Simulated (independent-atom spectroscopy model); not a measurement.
Calculated for a thin film: kinematic factor at the mean atomic weight, Rutherford cross section in the laboratory frame with L'Ecuyer screening, area = atoms × cross section. Energy loss, isotope splitting and nuclear resonances are left out, resolution is ideal, and atoms about as light as the ion give no peak. Conditions: 1 MeV ⁴He ions, scattering angle 165°.

Q: Which composition gives this spectrum?

```tsv
energy (keV)	relative intensity
610	17.5
894	77.5
908	100.0
```

In this model the signal per atom, relative to the largest, is 0.0584 for the peak at 610, 0.775 for the peak at 894, 1.00 for the peak at 908.

A. CeDyS₃
B. CeDy₄S₇
C. Ce₂Dy₃S₃
D. Ce₂DyS

A: A. Assignments: 610 S, 894 Ce, 908 Dy. Intensity over signal per atom gives S 17.5/0.0584 ≈ 300, Ce 77.5/0.775 ≈ 100, Dy 100.0/1.00 ≈ 100, in the ratio 3 : 1 : 1.
